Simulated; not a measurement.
The relaxed structure here is a generated cell of Pd: the first start was made by placing the elements on the sites of a structure type, and the end was not matched to a known phase here, so it may be hypothetical. Known forms of Pd include space group No. 225.

A relaxed structure of Pd. Computed with PBEsol (plane waves to 420 eV, PAW, scalar-relativistic).

```
CELL_PARAMETERS angstrom
     -1.61505     1.61505     1.40692
      1.61505    -1.61505     1.40692
      1.61505     1.61505    -1.40692
ATOMIC_POSITIONS crystal
  Pd 0.00000 0.00000 0.00000
```

### Question
Determine the symmetry and give the standard cell with its independent sites.

### Answer
Space group I4/mmm (No. 139); a = b = 3.2301 Å, c = 2.8138 Å, α = β = γ = 90.00°

| atom | site | symmetry | x | y | z |
|---|---|---|---|---|---|
| Pd | 2a | 4/mmm | 0.0000 | 0.0000 | 0.0000 |

This is the AFLOW prototype A_tI2_139_a (A_a).

### Question
Give the shortest distances between elements (the closest pairs, up to four, under 3.6 Å).

### Answer
Pd–Pd 2.68 Å.

- Volume per atom = 14.68 Å³
- Band gap = zero (metallic)
- Density of states at the Fermi level = about 1.6 states/eV/atom (0.05 eV Fermi–Dirac broadening, 22×22×22 k-mesh)

No spin polarisation in the result.

The run could not lose the symmetry of its start: the end is stationary, and may be a saddle point rather than a minimum.
